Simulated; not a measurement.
Input and command of a plane-wave DFT calculation:

```yaml
crystal:
  lattice:
    - [0.0, 3.1681470284, -3.1681470284]
    - [3.1681470284, -3.1681470284, 0.0]
    - [-3.1681470284, -3.1681470284, -3.1681470284]
  atoms:
    - { symbol: W, position: [0.6666666667, 0.3333333333, 0.8333333333] }
    - { symbol: Mo, position: [0.3333333333, 0.6666666667, 0.6666666667] }
    - { symbol: Mo, position: [0.0, 0.0, 0.5] }
    - { symbol: W, position: [0.6666666667, 0.3333333333, 0.3333333333] }
    - { symbol: Mo, position: [0.3333333333, 0.6666666667, 0.1666666667] }
    - { symbol: Mo, position: [0.0, 0.0, 0.0] }
basis:
  ecutwfc: 420
kpoints:
  mp_grid: { grid: [12, 12, 8] }
hamiltonian:
  xc: pbe
scf:
  occupations: { method: gaussian, width: 0.1 }
output:
  forces: true
  stress: true
  eigenvalues: true
  write_density: true
  write_potential: true
  elf: true
  volumetric_format: npy
relax:
  adjacent_minimum: "off"
  f_tol: 0.015
  max_steps: 60
  cell: { stress_tol: 0.15 }
```

```bash
dft run input.yaml --threads 1 --pin off --max-ram 2560MiB --backend cpu --events-out ev --progress --plain --runs-dir out
```

Processor: Arm Neoverse V2, 1 thread, on a host shared with other jobs.

Q: Estimate time, memory and problem size.

A: About 2.8 min on 1 thread of Arm Neoverse V2 (shared host), peak memory 0.69 GiB. It solves 51 bands at 131 k points (the mesh reduced by symmetry) with about 1873 plane waves (on the last cell), in 24 SCF iterations over 4 ionic steps.
